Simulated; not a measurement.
ScSi:
```cif
data_Sc4Si4
_chemical_formula_sum 'Sc4 Si4'
_space_group_name_H-M_alt 'Cmcm'
_space_group_IT_number 63
_space_group_name_Hall '-C 2c 2'
_cell_length_a 3.91305
_cell_length_b 9.73086
_cell_length_c 3.60682
_cell_angle_alpha 90.000
_cell_angle_beta 90.000
_cell_angle_gamma 90.000
loop_
_atom_site_label
_atom_site_type_symbol
_atom_site_symmetry_multiplicity
_atom_site_Wyckoff_symbol
_atom_site_fract_x
_atom_site_fract_y
_atom_site_fract_z
_atom_site_occupancy
Sc1 Sc 4 c 0.00000 0.13889 0.75000 1
Si1 Si 4 c 0.00000 0.58188 0.25000 1
```
(The calculation used a cell of 4 atoms; values per cell refer to that cell.)

Relaxed with LDA.

Task: Decompose the optical modes at the zone centre into irreducible representations, and say which are infrared and Raman allowed.

Result: Point group mmm: Γ_opt = 2Ag + 2B1g + B1u + B2u + 2B3g + B3u. Infrared: B1u, B2u, B3u. Raman: Ag, B1g, B3g.

Task: Assign frequencies (DFPT, DFT-LDA with PAW potentials).

Result: B1g 192, B3g 218, Ag 228, B2u 295, B1u 316, B1g 335, B3u 356, Ag 394, B3g 405 cm⁻¹.

Subscripts of B labels follow the axes of the standard setting.

The first step of the workflow began from a Materials Project structure, measured or hypothetical; the Crystallography Open Database copy checked does not list it. Whether it is the stable phase at ambient conditions was not checked. The LDA relaxation kept the symmetry of its start; its stability against distortions is not shown here. No spin polarisation was allowed. As this level gives no gap, phonon frequencies hold no LO–TO term and depend on the k-mesh and smearing (Fermi–Dirac, 0.1 eV here).

Potentials: the earlier of the program's two PAW sets. The files were generated under PBE; for other functionals the program regenerates the frozen cores, and for LDA and PBEsol the local potential too.
